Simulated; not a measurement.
A run. Input:

Input:
```yaml
crystal:
  lattice:
    - [0.0, 2.799042, 2.799042]
    - [2.799042, 0.0, 2.799042]
    - [2.799042, 2.799042, 0.0]
  atoms:
    - { symbol: Te, position: [0.75, 0.75, 0.75] }
    - { symbol: Be, position: [0.0, 0.0, 0.0] }
kpoints:
  mp_grid: { grid: [7, 7, 7] }
basis: { xc_grid: 2 }
hamiltonian:
  xc: pbesol
  pseudopotentials: { kind: paw }
scf:
  occupations: { method: gaussian, width: 0.05 }
relax:
  f_tol: 0.02
  max_steps: 150
  cell: {}
output: { eigenvalues: true }
```

Output (shortened):

```
Pseudopotential: Te, paw, valence charge 16
Pseudopotential: Be, paw, valence charge 2
Functional definition: PBEsol
Crystal: 2 atoms, lattice volume = 43.859 Å³
Basis set: ecut = 420 eV, 869 PW (Γ), exchange–correlation on 54×54×54 points (8 copies of the dense FFT grid, shifted against one another)
Bands: 13, of which v1, the nominal top of the filled ones, is band 9 counted from 1 (8 counted from 0)
Symmetry: 24 space group operations
Space group: F-43m (ITA 216), of the structure as read, at distance tolerance 3.5e-5 Å
k-points: 20 of 343 (time reversal used)
SCF iter   1: F=—  HF=-6992.565274 eV  |F-HF|=—  |Δ(HF+E_count)|=         —  Δρ=2.52e-3  dr2=3.90e-3  ethr=1.77e-3  ⟨swp⟩=6.5  Hψ=1648  notcnv=0
preconditioner: auto → none
SCF iter   2: F=—  HF=-6992.563823 eV  |F-HF|=—  |Δ(HF+E_count)|=   1.45e-3  Δρ=9.25e-4  dr2=3.22e-4  ethr=2.17e-5  ⟨swp⟩=2.3  Hψ=573  notcnv=0
SCF iter   3: F=—  HF=-6992.563698 eV  |F-HF|=—  |Δ(HF+E_count)|=   1.25e-4  Δρ=3.36e-4  dr2=3.07e-5  ethr=1.79e-6  ⟨swp⟩=2.0  Hψ=440  notcnv=0
SCF iter   4: F=—  HF=-6992.563730 eV  |F-HF|=—  |Δ(HF+E_count)|=   3.17e-5  Δρ=1.07e-4  dr2=2.93e-6  ethr=1.70e-7  ⟨swp⟩=2.5  Hψ=334  notcnv=0
SCF iter   5: F=—  HF=-6992.563732 eV  |F-HF|=—  |Δ(HF+E_count)|=   2.29e-6  Δρ=1.79e-5  dr2=1.79e-7  ethr=1.63e-8  ⟨swp⟩=2.4  Hψ=431  notcnv=0
SCF iter   6: F=-6992.563732 eV  HF=-6992.563732 eV  |F-HF|=1.30e-8  |Δ(HF+E_count)|=   8.43e-8  Δρ=4.66e-6  dr2=1.13e-8  ethr=5.56e-10  ⟨swp⟩=5.7  Hψ=1071  notcnv=0
SCF 1 converged in 6 iterations: F = -6992.563732 eV  dr2 = 1.13e-8
relax step   1: F+E_penalty+E_count = -6992.56373204 eV  Δ(F+E_penalty+E_count) = +0.000e0 eV  max|allowed force component| = 1.376e-16 eV/Å  Δτ_max = 0.0000 Å  P = +0.227 GPa  Ω = 43.859 Å³  (6 SCF iters, dr2 threshold 1.00e-7 eV, accepted)
Crystal: 2 atoms, lattice volume = 44.081 Å³
iter 1 solved again at ethr=5.92e-7 eV; its pass at ethr=3.10e-3 eV (dr2=1.07e-4 eV) is discarded
SCF iter   1: F=—  HF=-6992.563813 eV  |F-HF|=—  |Δ(HF+E_count)|=         —  Δρ=3.50e-4  dr2=1.06e-4  ethr=5.92e-7  ⟨swp⟩=2.0  Hψ=1856  notcnv=0
preconditioner: auto → none
SCF iter   2: F=—  HF=-6992.563802 eV  |F-HF|=—  |Δ(HF+E_count)|=   1.15e-5  Δρ=7.58e-5  dr2=5.08e-6  ethr=5.87e-7  ⟨swp⟩=2.0  Hψ=314  notcnv=0
SCF iter   3: F=—  HF=-6992.563801 eV  |F-HF|=—  |Δ(HF+E_count)|=   1.06e-6  Δρ=2.56e-5  dr2=4.08e-7  ethr=2.82e-8  ⟨swp⟩=2.0  Hψ=340  notcnv=0
SCF iter   4: F=-6992.563801 eV  HF=-6992.563801 eV  |F-HF|=1.01e-8  |Δ(HF+E_count)|=   3.59e-8  Δρ=6.86e-6  dr2=2.04e-8  ethr=7.16e-10  ⟨swp⟩=6.0  Hψ=1247  notcnv=0
SCF 2 converged in 4 iterations: F = -6992.563801 eV  dr2 = 2.04e-8
relax step   2: F+E_penalty+E_count = -6992.56380072 eV  Δ(F+E_penalty+E_count) = -6.868e-5 eV  max|allowed force component| = 3.036e-17 eV/Å  Δτ_max = 0.0000 Å  P = -0.080 GPa  Ω = 44.081 Å³  energy of the carried Pulay correction = -3.298e-5 eV  (4 SCF …
Crystal: 2 atoms, lattice volume = 44.023 Å³
iter 1 solved again at ethr=4.09e-8 eV; its pass at ethr=3.10e-3 eV (dr2=7.35e-6 eV) is discarded
SCF iter   1: F=—  HF=-6992.563804 eV  |F-HF|=—  |Δ(HF+E_count)|=         —  Δρ=9.20e-5  dr2=7.27e-6  ethr=4.09e-8  ⟨swp⟩=2.0  Hψ=1854  notcnv=0
preconditioner: auto → none
SCF iter   2: F=—  HF=-6992.563824 eV  |F-HF|=—  |Δ(HF+E_count)|=   2.01e-5  Δρ=1.83e-5  dr2=2.97e-7  ethr=4.04e-8  ⟨swp⟩=2.0  Hψ=316  notcnv=0
SCF iter   3: F=—  HF=-6992.563824 eV  |F-HF|=—  |Δ(HF+E_count)|=   8.83e-8  Δρ=5.81e-6  dr2=2.25e-8  ethr=8.81e-11  ⟨swp⟩=6.2  Hψ=1365  notcnv=0
SCF iter   4: F=-6992.563824 eV  HF=-6992.563824 eV  |F-HF|=3.08e-10  |Δ(HF+E_count)|=   1.67e-9  Δρ=1.46e-6  dr2=9.32e-10  ethr=8.81e-11  ⟨swp⟩=4.0  Hψ=779  notcnv=0
SCF 3 converged in 4 iterations: F = -6992.563824 eV  dr2 = 9.32e-10
relax step   3: F+E_penalty+E_count = -6992.56382370 eV  Δ(F+E_penalty+E_count) = -2.298e-5 eV  max|allowed force component| = 3.065e-17 eV/Å  Δτ_max = 0.0000 Å  P =  0.000 GPa  Ω = 44.023 Å³  energy of the carried Pulay correction = -2.440e-5 eV  (4 SCF …
Crystal: 2 atoms, lattice volume = 44.023 Å³
iter 1 solved again at ethr=1.00e-6 eV; its pass at ethr=3.10e-3 eV (dr2=1.81e-4 eV) is discarded
SCF iter   1: F=—  HF=-6992.563821 eV  |F-HF|=—  |Δ(HF+E_count)|=         —  Δρ=3.69e-6  dr2=2.33e-9  ethr=1.00e-6  ⟨swp⟩=2.2  Hψ=2256  notcnv=0
preconditioner: auto → none
SCF iter   2: F=—  HF=-6992.563845 eV  |F-HF|=—  |Δ(HF+E_count)|=   2.39e-5  Δρ=1.78e-6  dr2=7.94e-10  ethr=1.29e-11  ⟨swp⟩=3.8  Hψ=565  notcnv=0
SCF iter   3: F=—  HF=-6992.563845 eV  |F-HF|=—  |Δ(HF+E_count)|=  5.46e-12  Δρ=6.41e-7  dr2=8.53e-11  ethr=4.41e-12  ⟨swp⟩=2.0  Hψ=440  notcnv=0
SCF iter   4: F=-6992.563845 eV  HF=-6992.563845 eV  |F-HF|=3.64e-12  |Δ(HF+E_count)|=  5.82e-11  Δρ=9.84e-8  dr2=2.57e-12  ethr=1.00e-12  ⟨swp⟩=7.0  Hψ=1271  notcnv=0
SCF 4 converged in 4 iterations: F = -6992.563845 eV  dr2 = 2.57e-12
relax step   4: F+E_penalty+E_count = -6992.56384501 eV  Δ(F+E_penalty+E_count) = -2.131e-5 eV  max|allowed force component| = 3.238e-17 eV/Å  Δτ_max = 0.0000 Å  P =  0.000 GPa  Ω = 44.023 Å³  stress off target by 4.22e-5 GPa  SCF on the basis re-selected at …
basis re-selected at this cell: Δ(F+E_penalty+E_count) = -2.131e-5 eV, ΔP = +0.000 GPa vs the last step
the relaxation is at rest under the 24 symmetry operations that the run kept from its start: a minimum is not shown …
SCF converged after 4 iterations
Stability not checked: this state was not tested for a lower state beside it, because too few of the mixer's solves of this state at the end of the SCF gave a …
Free energy (F): -6992.563845 eV
Harris-Foulkes:  -6992.563845 eV  (|F-HF|=3.64e-12)
Internal energy: -6992.563845 eV  (E = F + TS)
E sigma→0 (E₀):  -6992.563845 eV
Fermi energy:    8.455927 eV
--- Per-component energies (eV) ---
  E_band       = -266.596814
  E_kinetic    = 200.511044
  E_local      = -1359.684916  (includes V_loc(G=0)·N_el)
  E_nonlocal   = -302.714404
  E_hartree    = 851.456029
  E_xc         = -142.538778
  E_vxc        = -124.510928  (∫ρ·V_xc dr)
  E_paw        = -4642.819155  (= ΣΔE_a)
  E_vpaw       = -383.109425  (= ΣTr[D̂ρ^β])
  E_aug_tail   = -0.000200  (compensation charges beyond the density's cutoff)
  E_ewald      = -1597.157812
  E_core_change = 0.384347  (= ΣΔE_core)
  E_smearing   =  0.000000  (= −TS)
  E_closure    =  0.000000  (closes the sum)
  Σ components = -6992.563845   (vs F -6992.563845, Δ=0.00e0)
  [band-id]    e_kinetic+e_local+e_nonlocal+2·e_hartree+e_vxc+e_vpaw+e_augmentation_tail = -266.596770   (vs E_band -266.596814, Δ=4.46e-5)
--- Forces (eV/Å), atoms counted from 1 ---
  atom   1  Te     0.00000000     0.00000000     0.00000000
  atom   2  Be     0.00000000     0.00000000     0.00000000
  max |Σ_I F_I| component: 8.33e-17 eV/Å
--- Stress (GPa, compression-positive) ---
       -0.000042       0.000000       0.000000
        0.000000      -0.000042       0.000000
        0.000000       0.000000      -0.000042
  P = ⅓ Tr σ =  0.0000 GPa ( 0.000 kbar)
--- Band table (eV; the first three rows and the last of 20) ---
  k-point 0: bands = ["-28.6995", "-28.6995", "-28.6995", "-28.6849", "-28.6849", "-4.9244", "7.5047", "7.5047", "7.5047", "11.1128", "11.1128", "11.1128", "11.3358"]
  k-point 1: bands = ["-28.6991", "-28.6988", "-28.6988", "-28.6848", "-28.6848", "-4.7286", "5.8668", "7.2026", "7.2026", "11.0093", "11.5499", "11.5499", "12.9398"]
  k-point 2: bands = ["-28.6982", "-28.6975", "-28.6975", "-28.6844", "-28.6844", "-4.2055", "3.5902", "6.7004", "6.7004", "10.7596", "12.0759", "12.0759", "14.9401"]
  k-point 19: bands = ["-28.6977", "-28.6957", "-28.6928", "-28.6856", "-28.6832", "-3.0554", "2.8186", "3.5303", "4.7310", "11.4035", "13.4556", "13.7819", "14.3403"]
--- Relaxed structure (3 steps of the walk, 3 accepted, 1 SCFs on fresh bases) ---
  F+E_penalty+E_count = -6992.56384501 eV   max|allowed force component| = 3.238e-17 eV/Å   (the final SCF, on the basis selected at the relaxed cell)
  cell:  # Å, volume = 44.0232 Å³
    - [0.0, 2.802532543701284, 2.802532543701284]
    - [2.802532543701284, 0.0, 2.802532543701284]
    - [2.802532543701284, 2.802532543701284, 0.0]
  atoms:
    - { symbol: Te, position: [0.7499999999999999, 0.7499999999999999, 0.7499999999999999] }
    - { symbol: Be, position: [0.0, 0.0, 0.0] }
```

Cost: around 5 core-seconds (rough) on shared cores.

Symmetry was held in the PBEsol relaxation. Spin–orbit coupling is left out wherever it is not named.

Potentials: the later of the program's two PAW sets.

The program is a plane-wave DFT code.
